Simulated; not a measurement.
A run. Input:

Input:
```yaml
crystal:
  lattice:
    - [0.0, 1.7657326858, 1.7657326858]
    - [1.7657326858, 0.0, 1.7657326858]
    - [1.7657326858, 1.7657326858, 0.0]
  atoms:
    - { symbol: C, position: [0.5, 0.5, 0.5] }
    - { symbol: C, position: [0.75, 0.75, 0.75] }
kpoints:
  mp_grid: { grid: [13, 13, 13] }
  band_path:
    path:
      - [[0.0, 0.0, 0.0], [0.5, 0.0, 0.5], [0.625, 0.25, 0.625]]  # Γ-X-U
      - [[0.375, 0.375, 0.75], [0.0, 0.0, 0.0], [0.5, 0.5, 0.5], [0.5, 0.25, 0.75], [0.5, 0.0, 0.5]]  # K-Γ-L-W-X
      - [VBM, CBM]
    npoints: 18
basis: { xc_grid: 2 }
hamiltonian:
  xc: lda
  pseudopotentials: { paw: { folder: ./paw }, kind: paw }
scf:
  n_extra_bands: 8
  convergence: { dr2_threshold: 0.0000000001 }
  occupations: { method: fixed }
checkpoint: { write: static.run }
output:
  forces: true
  stress: true
  eigenvalues: true
  cutoff_correction: 700 eV
  dos:
    e_range: [-15.0, 12.0]
    de: 0.05
    nscf_kmesh: { grid: [20, 20, 20] }
    projected: { site_lists: { cell: [C] } }
```

Output (shortened):

```
Pseudopotential: C, paw, valence charge 4
Functional definition: SPW92
Crystal: 2 atoms, lattice volume = 11.010 Å³
Basis set: ecut = 420 eV, 181 PW (Γ), exchange–correlation on 36×36×36 points (8 copies of the dense FFT grid, shifted against one another)
Bands: 12, of which v1, the nominal top of the filled ones, is band 4 counted from 1 (3 counted from 0)
Symmetry: 48 space group operations
Space group: Fd-3m (ITA 227), of the structure as read, at distance tolerance 2.2e-5 Å
k-points: 84 of 2197
SCF iter   1: F=—  HF=-486.720100 eV  |F-HF|=—  |Δ(HF+E_count)|=         —  Δρ=1.47e-1  dr2=1.69e0  ethr=3.10e-3  ⟨swp⟩=4.0  Hψ=4664  notcnv=0  defer=472
preconditioner: auto → none
SCF iter   2: F=—  HF=-486.068563 eV  |F-HF|=—  |Δ(HF+E_count)|=   6.52e-1  Δρ=5.57e-2  dr2=2.13e-1  ethr=3.10e-3  ⟨swp⟩=3.0  Hψ=2142  notcnv=0  defer=471
SCF iter   3: F=—  HF=-485.990427 eV  |F-HF|=—  |Δ(HF+E_count)|=   7.81e-2  Δρ=5.73e-3  dr2=1.07e-3  ethr=2.66e-3  ⟨swp⟩=2.7  Hψ=1272  notcnv=0  defer=486
SCF iter   4: F=—  HF=-485.990489 eV  |F-HF|=—  |Δ(HF+E_count)|=   6.14e-5  Δρ=1.11e-4  dr2=5.28e-7  ethr=1.33e-5  ⟨swp⟩=2.6  Hψ=1086  notcnv=0  defer=501
SCF iter   5: F=—  HF=-485.990490 eV  |F-HF|=—  |Δ(HF+E_count)|=   1.35e-6  Δρ=3.42e-5  dr2=2.87e-8  ethr=6.60e-9  ⟨swp⟩=2.3  Hψ=1309  notcnv=0  defer=320
SCF iter   6: F=—  HF=-485.990490 eV  |F-HF|=—  |Δ(HF+E_count)|=   1.10e-9  Δρ=4.68e-6  dr2=6.67e-10  ethr=3.58e-10  ⟨swp⟩=1.0  Hψ=764  notcnv=0  defer=320
SCF iter   7: F=-485.990490 eV  HF=-485.990490 eV  |F-HF|=1.56e-11  |Δ(HF+E_count)|=  2.36e-10  Δρ=1.18e-6  dr2=4.12e-11  ethr=1.25e-12  ⟨swp⟩=8.1  Hψ=4911  notcnv=0
SCF 1 converged in 7 iterations: F = -485.990490 eV  dr2 = 4.12e-11
NSCF: frozen V_eff on 16 k-points
NSCF: frozen V_eff on 16 k-points
NSCF: frozen V_eff on 16 k-points
NSCF: frozen V_eff on 13 k-points
NSCF: frozen V_eff on 7 k-points
NSCF: frozen V_eff on 4 k-points
NSCF: frozen V_eff on 7 k-points
NSCF: frozen V_eff on 4 k-points
NSCF: frozen V_eff on 7 k-points
NSCF: frozen V_eff on 2 k-points
NSCF: frozen V_eff on 5 k-points
NSCF: frozen V_eff on 5 k-points
NSCF: frozen V_eff on 5 k-points
NSCF: frozen V_eff on 4 k-points
NSCF: frozen V_eff on 129 k-points
NSCF: frozen V_eff on 256 k-points
SCF converged after 7 iterations
Free energy (F): -485.990490 eV
Harris-Foulkes:  -485.990490 eV  (|F-HF|=1.56e-11)
Internal energy: -485.990490 eV  (E = F + TS)
E sigma→0 (E₀):  -485.990490 eV
Estimated correction to a cutoff of 700 eV: -0.005407 eV
Fermi energy:    13.638649 eV
--- Per-component energies (eV) ---
  E_band       = 36.334614
  E_kinetic    = 181.636332
  E_local      = -109.826619  (includes V_loc(G=0)·N_el)
  E_nonlocal   = 48.022952
  E_hartree    = 25.831118
  E_xc         = -95.202654
  E_vxc        = -117.918581  (∫ρ·V_xc dr)
  E_paw        = -185.140290  (= ΣΔE_a)
  E_vpaw       = -17.241750  (= ΣTr[D̂ρ^β])
  E_aug_tail   = 0.000038  (compensation charges beyond the density's cutoff)
  E_ewald      = -351.437033
  E_core_change = 0.125665  (= ΣΔE_core)
  E_smearing   =  0.000000  (= −TS)
  E_closure    =  0.000000  (closes the sum)
  Σ components = -485.990490   (vs F -485.990490, Δ=0.00e0)
  [band-id]    e_kinetic+e_local+e_nonlocal+2·e_hartree+e_vxc+e_vpaw+e_augmentation_tail = 36.334610   (vs E_band 36.334614, Δ=-4.63e-6)
--- Forces (eV/Å), atoms counted from 1 ---
  atom   1  C      0.00000000     0.00000000     0.00000000
  atom   2  C      0.00000000     0.00000000     0.00000000
  max |Σ_I F_I| component: 9.37e-17 eV/Å
--- Stress (GPa, compression-positive) ---
       -0.008238       0.000000       0.000000
        0.000000      -0.008238       0.000000
        0.000000       0.000000      -0.008238
  P = ⅓ Tr σ = -0.0082 GPa (-0.082 kbar)
--- Band table (eV; the first three rows and the last of 84) ---
  k-point 0: bands = ["-8.1014", "13.6386", "13.6386", "13.6386", "19.2618", "19.2618", "19.2618", "27.7962", "32.9775", "40.5974", "40.5974", "41.2098"]
  k-point 1: bands = ["-7.9345", "12.5569", "13.3499", "13.3499", "19.6355", "19.6355", "19.9208", "27.8897", "33.2465", "38.4263", "38.4263", "40.6164"]
  k-point 2: bands = ["-7.4348", "10.2598", "12.7010", "12.7010", "20.4803", "20.4803", "21.0315", "28.1593", "33.8462", "36.7965", "36.7965", "39.6955"]
  k-point 83: bands = ["0.8547", "2.3266", "4.6926", "5.6959", "23.7714", "23.9738", "26.1175", "27.3089", "34.1479", "35.9517", "43.2553", "45.1802"]
```

Cost: roughly 4 core-seconds on shared cores.

Symmetry was held in the LDA relaxation.

Potentials: the earlier of the program's two PAW sets. The files were generated under PBE; for other functionals the program regenerates the frozen cores, and for LDA and PBEsol the local potential too.

The program is a plane-wave DFT code.
